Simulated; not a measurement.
IrW:
Space group Pmma (No. 51); a = 4.414 Å, b = 2.742 Å, c = 4.784 Å, α = 90.00°, β = 90.00°, γ = 90.00°

```tsv
atom	site	symmetry	x	y	z
Ir	2f	mm2	0.2500	0.5000	0.3242
W	2e	mm2	0.7500	0.0000	0.1722
```

Relaxed with LDA.

Q: Decompose the optical modes at the zone centre into irreducible representations, and say which are infrared and Raman allowed.

A: Point group mmm: Γ_opt = 2Ag + B1u + 2B2g + B2u + 2B3g + B3u. Infrared: B1u, B2u, B3u. Raman: Ag, B2g, B3g.

Q: Assign frequencies (DFPT, plane-wave PAW LDA).

A: B2g 103, B3g 109, B3g 125, B2u 152, Ag 158, B3u 166, B1u 182, B2g 188, Ag 190 cm⁻¹.

Subscripts of B labels follow the axes of the standard setting.

The first step of the workflow began from a Materials Project structure, measured or hypothetical; the Crystallography Open Database files this formula in space group No. 51, but the cells were not matched. Its standing as an ambient phase is unchecked. The cell was relaxed with LDA under the symmetry of its start; of distortions, only those at the zone centre were tested. The run is not spin-polarised. As this level gives no gap, phonon frequencies hold no LO–TO term and depend on the k-mesh and smearing (Fermi–Dirac, 0.1 eV here). Axis ratios of metals converge slowly with the k-mesh, so a and c are less sure than the volume. Spin–orbit coupling is left out wherever it is not named.

Potentials: the later of the program's two PAW sets.
